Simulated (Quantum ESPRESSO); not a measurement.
## Calculated data, GaSi₂Ge₄P (made-up cell)

Calculation on a made-up crystal cell, not a measurement: periodic Kohn-Sham density functional theory in plane waves with PseudoDojo standard norm-conserving scalar-relativistic pseudopotentials, each functional with its own files (v0.5 for PBE, v0.4.1 for LDA and PBEsol), no spin polarisation, no spin-orbit coupling, atoms not relaxed, stress positive in tension, energies less a fixed whole-eV offset for each atom's element; levels are Kohn-Sham levels at fractions of this cell's reciprocal vectors, counted from the reference band (half the neutral cell's valence electrons, rounded up) at Gamma; error bars cover cutoff and k-mesh only, not smearing or the files; added strain carries the atoms with the cell, and shear is the tensor component; each bar is the largest change over components, and at least 0.002 eV, 0.002 eV per angstrom or 0.02 GPa; energies are for the whole cell, and the offsets were chosen from early runs and are not element reference energies. Program: Quantum ESPRESSO 7.5.

Settings shared by all entries: lattice type zincblende/diamond; functional pbe; cutoff 1088 eV; fermi dirac smearing 0.1 eV; scf tolerance 1e-07 eV; electrons removed 0; k mesh 6 x 6 x 6, shifted by half a step.

(1) GaSi₂Ge₄P (made-up cell)

```
cell vectors (Å)
   5.5535     0.0371     0.0224
   0.0371     5.5286     0.0266
   0.0224     0.0266     5.6136
atoms (fractions of the cell vectors)
Ge -0.00867  0.01855 -0.01639
Si  0.02742  0.51519  0.48824
Ge  0.51335  0.01265  0.51560
P   0.50188  0.52061 -0.01785
Ga  0.25264  0.23665  0.26337
Ge  0.23659  0.77645  0.74490
Si  0.73367  0.23776  0.75587
Ge  0.75566  0.75964  0.24795
```

* free energy less offsets: -1.91 eV
* smearing term minus ts: -0.02246 eV
* scf iterations: 10
* pressure: 4.013 GPa
* stress xx: -4.194 GPa
* stress yy: -4.196 GPa
* stress zz: -3.649 GPa
* stress yz: -0.9993 GPa
* stress xz: -1.497 GPa
* stress xy: 2.159 GPa
* error bar energy: 0.002 eV
* error bar stress: 0.02 GPa
* error bar force: 0.003506 eV/Å
* error bars from: tighter rerun of a related cell

Atoms:
```tsv
atoms element	atom site	atom energy offset (eV)
Ge	1	-2430
Si	2	-115
Ge	3	-2430
P	4	-189
Ga	5	-2080
Ge	6	-2430
Si	7	-115
Ge	8	-2430
```

Forces:
```tsv
site	x (eV/Å)	y (eV/Å)	z (eV/Å)
1	0.3874	0.2934	1.939
2	-1.473	-0.9607	0.5432
3	-0.6591	-0.752	-1.27
4	-0.2191	-0.963	0.7753
5	0.02435	0.8283	-1.086
6	0.6568	-1.202	-0.4079
7	1.097	3.305	-0.4198
8	0.1862	-0.5496	-0.07439
```

(2) GaSi₂Ge₄P (made-up cell)

```
cell vectors (Å)
   5.5535     0.0371     0.0224
   0.0371     5.5286     0.0266
   0.0224     0.0266     5.6136
atoms (fractions of the cell vectors)
Ge -0.00867  0.01855 -0.01639
Si  0.02742  0.51519  0.48824
Ge  0.51335  0.01265  0.51560
P   0.50188  0.52061 -0.01785
Ga  0.25264  0.23665  0.26337
Ge  0.23659  0.77645  0.74490
Si  0.73366  0.23998  0.75586
Ge  0.75566  0.75964  0.24795
```

Atoms:
```tsv
atoms element	atom site	atom energy offset (eV)
Ge	1	-2430
Si	2	-115
Ge	3	-2430
P	4	-189
Ga	5	-2080
Ge	6	-2430
Si	7	-115
Ge	8	-2430
```

Questions
1. Give the missing stress xy for GaSi₂Ge₄P (made-up cell) (entry 2).
2. What stress xx does the calculation give for GaSi₂Ge₄P (made-up cell) (entry 2)?
3. What stress xz does the calculation give for GaSi₂Ge₄P (made-up cell) (entry 2)?
4. Estimate the stress zz of GaSi₂Ge₄P (made-up cell) (entry 2).

Calculated values
1. 2.177 GPa
2. -4.096 GPa
3. -1.383 GPa
4. -3.554 GPa

Further results for GaSi₂Ge₄P (made-up cell) (entry 2):

* free energy less offsets: -1.95 eV
* smearing term minus ts: -0.02216 eV
* scf iterations: 10
* pressure: 3.941 GPa
* stress yy: -4.173 GPa
* stress yz: -0.9988 GPa
* error bar energy: 0.002 eV
* error bar stress: 0.02 GPa
* error bar force: 0.003506 eV/Å
* error bars from: tighter rerun of this cell

Forces:
```tsv
site	x (eV/Å)	y (eV/Å)	z (eV/Å)
1	0.3387	0.3341	1.898
2	-1.472	-0.9489	0.5426
3	-0.6092	-0.7014	-1.214
4	-0.2388	-0.9354	0.7941
5	0.02375	0.8126	-1.086
6	0.6581	-1.187	-0.4105
7	1.111	3.161	-0.4491
8	0.1889	-0.5349	-0.07601
```
